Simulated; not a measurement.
SiBi$_{2}$O$_{5}$ in space group Cmc2_1 (No. 36; Pearson symbol oS32) under volume change, the unnamed program at the PBEsol level (PAW), shape and atoms relaxed at each volume.

```tsv
V (Å³/atom)	E − E(relaxed) (meV/atom)	P (GPa)	gap on the k-mesh (eV)
12.596	35.7	10.64	2.67
13.012	14.2	6.11	2.69
13.427	3.2	2.60	2.69
13.842	0.0	0.00	2.70
14.257	…	…	…
14.673	9.4	-3.28	2.69
15.088	…	…	…
```

**Question.** What belongs in the gaps?

**Answer.** 
- 14.257, E − E(relaxed) (meV/atom): 2.6
- 14.257, P (GPa): -1.89
- 14.257, gap on the k-mesh (eV): 2.70
- 15.088, E − E(relaxed) (meV/atom): 19.2
- 15.088, P (GPa): -4.26
- 15.088, gap on the k-mesh (eV): 2.69

**Question.** What does a third-order Birch–Murnaghan fit give for V₀, B₀ and B′?

**Answer.** V₀ = 13.84 Å³/atom, B₀ = 74.6 GPa, B′ = 9.1.

The workflow started from a Materials Project entry (that database holds measured and hypothetical structures alike); the Crystallography Open Database copy checked does not list it. Whether it is the stable phase at ambient conditions was not checked. The PBEsol relaxation kept the symmetry of its start; of distortions, only those at the zone centre were tested. Scalar-relativistic: spin–orbit coupling is off unless named, which matters more the heavier the elements.

Potentials: the later of the program's two PAW sets.
